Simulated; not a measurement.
Is this SiGe5 stable against decomposition?

Theory: DFT PBE, scalar-relativistic, plane waves, PAW. All cells share a 420 eV cutoff and Γ-centred k meshes spaced at most about 0.3 Å⁻¹ (about 0.25 or finer for metals, 2π included). No spin polarisation.

The zero of energy is the elements' standard structures at the same level; no fitted shifts are applied.

Temperature and zero-point effects are left out.

The competitors are the elements and 3 reference phases of this chemical system (from databases or known types: Si7Ge, SiGe, SiGe2), relaxed at the same level; other known phases may be missing.

The candidate was reached from: ErCu5 type (F-43m).

```cif
data_structure
_symmetry_space_group_name_H-M 'F-43m'
_symmetry_Int_Tables_number 216
_cell_length_a 7.8005
_cell_length_b 7.8005
_cell_length_c 7.8005
_cell_angle_alpha 90.000
_cell_angle_beta 90.000
_cell_angle_gamma 90.000
_cell_volume 474.65
loop_
_atom_site_label
_atom_site_type_symbol
_atom_site_symmetry_multiplicity
_atom_site_Wyckoff_symbol
_atom_site_fract_x
_atom_site_fract_y
_atom_site_fract_z
_atom_site_occupancy
Si1 Si 4 a 0.00000 0.00000 0.00000 1
Ge1 Ge 4 c 0.25000 0.25000 0.25000 1
Ge2 Ge 16 e 0.12520 0.37480 0.87480 1
```

Problem. Into what would it decompose?

Solution. Its formation energy is 0.554 eV/atom. The lowest competing mixture at this composition is this:

| phase | space group | source | share of atoms | ΔE_f (eV/atom) |
| --- | --- | --- | --- | --- |
| Si | - | element | 0.1667 | -0.0007 |
| Ge | - | element | 0.8333 | -0.0032 |

The lowest database cells of Si (-0.0007) and Ge (-0.0032) lie slightly below the reference, hence the non-zero entries.

The mixture lies at -0.003 eV/atom, and the candidate lies 0.56 eV/atom above it. The candidate matches no cell in the subsets of the Crystallography Open Database and the Materials Project at hand. A phase this far over the hull is unlikely to be made.
